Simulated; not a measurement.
Zr (hcp (Mg type)), relaxed and computed with several functionals (plane waves, PAW). Much of their spread follows the volume that each gives.

| functional | V (Å³/atom) | B₀ by P(V) fit (GPa) |
|---|---|---|
| LDA | 21.79 | 101 |
| r²SCAN | 23.51 | 95.2 |
| PBEsol | 22.47 | ? |
| PBE | 23.39 | 93.1 |

Problem. Fit a straight line to ln B₀ against ln V and predict the withheld value.

Solution. Least squares on the 3 shown rows: ln B₀ = -0.94 × ln V + (7.511), with a scatter of 1 %. For PBEsol this gives 98.1. The run itself gave 97.6, within the scatter.

All cells were relaxed under the symmetry of their starts (and spin orders); stability against distortions was not tested throughout. Rows with no word on spin ran without spin polarisation. Spin–orbit coupling is left out wherever it is not named.

Potentials: the earlier of the program's two PAW sets. The files were generated under PBE; for other functionals the program regenerates the frozen cores, and for LDA and PBEsol the local potential too.

The program is a plane-wave DFT code.
